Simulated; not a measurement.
An input:

Input:
```yaml
crystal:
  lattice:
    - [4.2156, 0.0, 0.0]
    - [0.0, 4.2156, 0.0]
    - [0.0, 0.0, 4.2156]
  atoms:
    - { symbol: Hf, position: [0.0, 0.5, 0.5] }
    - { symbol: Hf, position: [0.5, 0.0, 0.5] }
    - { symbol: Hf, position: [0.5, 0.5, 0.0] }
    - { symbol: N, position: [0.5, 0.0, 0.0] }
    - { symbol: N, position: [0.0, 0.5, 0.0] }
    - { symbol: N, position: [0.0, 0.0, 0.5] }
kpoints:
  mp_grid: { grid: [6, 6, 6] }
hamiltonian:
  xc: r2scan
  pseudopotentials: { paw: { folder: ./paw }, kind: paw }
scf:
  occupations: { method: gaussian, width: 0.05 }
relax:
  f_tol: 0.02
  max_steps: 150
  cell: {}
output: { eigenvalues: true }
```

**Question.** How many symmetry operations and irreducible k-points will the run report?

**Answer.** 48 operations, 20 of 216 k-points.

**Question.** With a cutoff of 500 eV, how many plane waves at Γ in the starting cell, before it relaxes?

**Answer.** 1935.

It took roughly 60 core-seconds on shared server cores.

Space group Pm-3m. The start of the workflow was typed in or built on a structure type; neither database checked (COD, Materials Project) lists it. It is not the phase usual at ambient conditions (space group No. 225). The cell was relaxed with r²SCAN under the symmetry of its start; whether a distortion lowers the energy is not shown. The run is not spin-polarised. Spin–orbit coupling is left out wherever it is not named.

Potentials: the earlier of the program's two PAW sets. The files were generated under PBE; for other functionals the program regenerates the frozen cores, and for LDA and PBEsol the local potential too.

The program is a plane-wave DFT code.
